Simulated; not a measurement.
**AcN in the NiAs-type structure**

Method: PBEsol, scalar-relativistic; no spin polarisation; PAW, 600 eV, Γ-centred 10×10×6 mesh, 0.05 eV Gaussian smearing; PAW files: the program's generated set soft_2.

```yaml
crystal:
  lattice:
    - [3.75016, 0.00000, 0.00000]
    - [-1.87508, 3.24773, 0.00000]
    - [0.00000, 0.00000, 6.58235]
  atoms:
    - { symbol: Ac, position: [0.00000, 0.00000, 0.00000] }
    - { symbol: Ac, position: [0.00000, 0.00000, 0.50000] }
    - { symbol: N, position: [0.33333, 0.66667, 0.25000] }
    - { symbol: N, position: [0.66667, 0.33333, 0.75000] }
```

The start was a prototype's sites filled with these elements, not a measured cell.

The cell above was scaled in volume, and shape and atoms were relaxed at each volume within its symmetry. Energies are counted from the cell above.

```csv
V (Å³/atom),ΔE (meV/atom),P (GPa)
19.24,11.0,4.6
19.64,2.6,2.2
20.04,0.0,0.0
20.44,2.5,-2.0
20.84,9.7,-3.8
```

Problem. What do the points give for the equilibrium volume, the bulk modulus and its pressure derivative (third-order Birch–Murnaghan)?

Solution. V0 = 20.04 Å³/atom, B0 = 103 GPa, B0′ = 3.9.

B0·V0 = 103.4 GPa × 20.04 Å³ = 12.94 eV/atom sets the scale: near the minimum ΔE ≈ ½ B0 V0 x², with x = V/V0 − 1, and a pressure of 1.0 GPa squeezes the volume by about 1 %. At the ends of the curve: x = −4.0 % predicts 10.3 meV/atom and the run gives 11.0; x = +4.0 % predicts 10.4 meV/atom and the run gives 9.7. Compression costs more and expansion less than the parabola says, since the crystal stiffens as it shrinks; B0′ measures that.

Spin–orbit coupling, which matters for such heavy elements, is left out. The run is a metal.

Wall time of the runs with 4 atoms in the input, where recorded: PBEsol fixed-volume relaxation (4 runs), 9.4 to 19 s each; PBEsol single point, 22 s. They ran on 4 threads (processor not recorded). This isn't a like-for-like benchmark. The program was a development build.
